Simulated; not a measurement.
**How far is this InGa3As2 from the hull?**

All numbers below come from an electronic-structure code, DFT PBE, scalar-relativistic, plane waves, PAW. All cells share a 420 eV cutoff and Γ-centred k meshes spaced at most about 0.3 Å⁻¹ (about 0.25 or finer for metals, 2π included). No spin polarisation.

Formation energies are uncorrected and refer to the elements' standard structures at the same level.

Temperature and zero-point effects are left out. The reference form of As is held partly by dispersion forces, which this level lacks.

The competitors are the elements and 9 reference phases of this chemical system (from databases or known types, among them Ga3As, GaAs, In2GaAs3, In3As, In3Ga, InAs, InGa, InGa3), relaxed at the same level; other known phases may be missing.

The candidate was reached from: random cell.

```
In Ga As
1.0
     5.04687    0.00000    0.00000
     0.00000    5.04687    0.00000
     0.00000    0.00000    8.03028
In Ga As
1 3 2
Direct
  0.50000 0.50000 0.00000
  0.00000 0.50000 0.50000
  0.50000 0.00000 0.50000
  0.00000 0.00000 0.50000
  0.50000 0.50000 0.31999
  0.50000 0.50000 0.68001
```

The lowest competing mixture at this composition:

```
phase      space group   source  share of atoms  ΔE_f (eV/atom)
   In                -  element          0.1667         -0.0017
   Ga                -  element          0.1667         -0.0013
 GaAs  F-43m (No. 216)      COD          0.6667          -0.352
```

The lowest database cells of In (-0.0017) and Ga (-0.0013) lie slightly below the reference, hence the non-zero entries.

Task: What are the hull's energy here, the candidate's formation energy and its margin?

Result: The hull lies at -0.235 eV/atom, the weighted sum of the last column. The candidate has 0.328 eV/atom, which is 0.56 eV/atom above it. The candidate matches no cell in the subsets of the Crystallography Open Database and the Materials Project at hand. The margin is far too high for a likely synthesis.
